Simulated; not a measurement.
The relaxed structure here is that of a known high-pressure phase of Hf, relaxed at zero pressure from a generated cell. The stable form of Hf at ambient conditions has space group No. 194.

A relaxed structure of Hf. Calculation: r2SCAN (plane waves to 500 eV, PAW, scalar-relativistic).

```
CELL_PARAMETERS angstrom
      4.97344     0.00000     0.00000
     -2.48672     4.30713     0.00000
      0.00000     0.00000     3.08949
ATOMIC_POSITIONS crystal
  Hf 0.00000 0.00000 0.00000
  Hf 0.33333 0.66667 0.50000
  Hf 0.66667 0.33333 0.50000
```

Task: Determine the symmetry and give the standard cell with its independent sites.

Result: Space group P6/mmm (No. 191); a = 4.973 Å, b = 4.973 Å, c = 3.089 Å, α = 90.00°, β = 90.00°, γ = 120.00°

```
atom  site  symmetry       x       y       z
----  ----  --------  ------  ------  ------
Hf      1a     6/mmm  0.0000  0.0000  0.0000
Hf      2d      -6m2  0.3333  0.6667  0.5000
```

Task: Give the shortest distances between elements (the closest pairs, up to four, under 3.6 Å).

Result: Hf–Hf 2.87 Å.

* **Volume per atom**: 22.06 Å³
* **Density**: 13.44 g/cm³
* **Band gap**: no gap (metallic)
* **Density of states at the Fermi level**: about 0.68 states/eV/atom (0.05 eV Fermi–Dirac broadening, 11×11×15 k-mesh)

No spin polarisation in the result.

The run could not lose the symmetry of its start: the end is stationary, and may be a saddle point rather than a minimum.

All atoms sit on sites fixed by symmetry, so only the cell could relax.
